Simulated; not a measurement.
GaN in space group P6_222 (No. 180; Ga on 3d, N on 3c) at seven volumes, PBE (plane waves, PAW), shape and atoms relaxed at each. One row is withheld.

| V (Å³/atom) | P (GPa) | gap on the k-mesh (eV) |
|---|---|---|
| 9.779 | 20.99 | 1.95 |
| 10.101 | 12.82 | 1.69 |
| 10.424 | ? | ? |
| 10.746 | 0.02 | 1.20 |
| 11.069 | -4.96 | 0.94 |
| 11.391 | -9.17 | 0.70 |
| 11.713 | -12.73 | 0.48 |

Task: Fit the shown pressures and predict the withheld one.

Result: P = (3/2)B₀(x^(7/2) − x^(5/2))[1 + (3/4)(B′ − 4)(x − 1)] with x = (V₀/V)^(2/3). Least squares on the six rows gives V₀ = 10.747 Å³/atom, B₀ = 180 GPa, B′ = 4.51. At V = 10.424, x = 1.0206 and P = 5.88 GPa. The run itself gave 5.90 GPa.

Task: Do the same for the gap.

Result: A parabola in y = ln(V/V₀) gives E_g = 1.19 + (-8.2)y + (-1)y² eV; at y = -0.0305 that is 1.44 eV. The run gave 1.44 eV.

The start of the workflow was typed in or built on a structure type; neither database checked (COD, Materials Project) lists it. It is not the phase usual at ambient conditions (wurtzite, space group No. 186; zincblende, No. 216, is metastable). Symmetry was held in the PBE relaxation; whether a distortion lowers the energy is not shown. Scalar-relativistic: spin–orbit coupling is off unless named, which matters more the heavier the elements.

Potentials: the later of the program's two PAW sets.
